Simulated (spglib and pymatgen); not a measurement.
# SbO$_{2}$: a form to analyse

The cell below is in an arbitrary setting: basis, origin, orientation and order of atoms are not standard.

```xyz
12
Lattice="-2.0337 -4.4537 5.3657 8.0880 2.4339 -4.0523 11.8737 0.7916 2.1442" Properties=species:S:1:pos:R:3 pbc="T T T"
O      7.4896    -1.3531     2.5608
O     12.7273    -0.9480     2.3922
O      4.9462     0.6015    -1.1146
O     12.6755     1.6406    -1.3273
O      7.7825     1.3940    -1.4138
O      9.8253    -0.3882     2.5563
O      9.5324    -3.1353     6.5310
O      0.4950    -3.1343     4.0875
Sb     5.7477    -2.2763     2.1432
Sb     6.7646    -0.0495    -0.5397
Sb     2.2206    -2.5533     2.8452
Sb     3.2206     0.0205     0.1277
```

**Question.** Determine the space group and list the independent atoms.

**Answer.** Monoclinic, point group 2/m, Pearson symbol mS24; the primitive cell holds 12 atoms. Sites, in one of the equivalent choices of origin:

Space group C2/c (No. 15); a = 12.0917 Å, b = 4.8609 Å, c = 5.3976 Å, α = γ = 90.00°, β = 104.34°

| atom | site | symmetry | x | y | z |
|---|---|---|---|---|---|
| Sb | 4e | 2 | 0.0000 | 0.7141 | 0.2500 |
| Sb | 4d | -1 | 0.2500 | 0.2500 | 0.5000 |
| O | 8f | 1 | 0.0938 | 0.4129 | 0.4670 |
| O | 8f | 1 | 0.1917 | 0.0529 | 0.1747 |

Coordinates from mp-1819 of the Materials Project (computed, not measured). Worked out with spglib and pymatgen to 0.01 Å.
